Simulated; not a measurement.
The end point of a relaxation of P. Space group Pm-3m (No. 221), simple cubic type. All values below come from PBE (plane waves to 420 eV, PAW, scalar-relativistic).

```xyz
1
Lattice="2.4494 0.0000 0.0000 0.0000 2.4494 0.0000 0.0000 0.0000 2.4494" Properties=species:S:1:pos:R:3 pbc="T T T"
P      0.0000     0.0000     0.0000
```

```yaml
volume_per_atom: 14.70 Å³
shortest_distances: P–P 2.45 Å
k-mesh: 19×19×19
```

No spin polarisation in the result. The relaxed primitive cell holds an odd number of electrons. A magnetic state may lie lower.

The run could not lose the symmetry of its start.

The relaxed structure has the type that P is known to take under pressure; here it was relaxed at zero pressure, from a generated start.
